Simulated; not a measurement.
# Notes on Cs2HgCl4

```
CELL_PARAMETERS angstrom
0.00000 5.30385 0.00000
5.30385 0.00000 0.00000
2.65193 2.65193 -8.51036
ATOMIC_POSITIONS crystal
Cs 0.35700 0.35700 0.28600
Cs 0.64300 0.64300 0.71400
Hg 0.00000 0.00000 0.00000
Cl 0.14900 0.14900 0.70200
Cl 0.85100 0.85100 0.29800
Cl 0.50000 0.00000 0.00000
Cl 0.00000 0.50000 0.00000
```

Single point with r2SCAN, no spin polarisation. Cutoff 500 eV, PAW datasets, 5×5×5 Γ-centred k mesh, fermi-dirac filling (width 0.1 eV).

What is the band gap?

The gap is 2.00 eV, indirect (the least direct gap found is 3.51 eV).

What is the character of the valence top and the conduction bottom?

Within 0.7 eV of the edges, the states project mainly on Cl p (80 %) and Hg d (17 %) below the gap and on Hg s (52 %) and Cl p (31 %) above it.

Is the cell too large or too small?

The pressure is 1.2 GPa (compression positive), so with the atoms held at these fractions the cell would first expand.

What is the formation energy?

-1.67 eV an atom against the elements' usual phases (free molecules for gases, crystals otherwise, with no correction for O₂ or N₂), so it is bound against them; other compounds may still compete. Relaxing would lower it.

Origin: a known structure type with other elements, at an estimated volume, so it need not be a known compound. Caveats: no spin-orbit coupling, which can shift this gap by tenths of an eV; the mesh misses a band edge that the path finds.

The run behind this (7 atoms in its input) needed 60 s of wall time on one thread (processor not recorded). The program was a development build.
